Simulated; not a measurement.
According to DFT-HSE06 with PAW potentials, GaN in the rock salt structure (Fm-3m) relaxes to a = 4.209 Å. N has 6 nearest neighbours from 2.10 Å (octahedral); Ga has 6 nearest neighbours from 2.10 Å (octahedral).

The Kohn–Sham gap is 1.94 eV (indirect). The valence maximum lies on the K–Γ line, 53 % of the way from K and the conduction minimum at X (3 equivalent valleys).

The bulk modulus is 250 GPa. Bader charges are N -1.78, Ga +1.78 e.

This is a known high-pressure phase of the composition, computed here at zero pressure and temperature. The HSE06 relaxation kept the symmetry of its start; its stability against distortions is not shown here. The hybrid was solved on a coarse mesh, the path and, where they were found, the r²SCAN edge points; its band edges are the extreme levels among these. Scalar-relativistic: spin–orbit coupling is off unless named, which matters more the heavier the elements.

Potentials: the later of the program's two PAW sets.
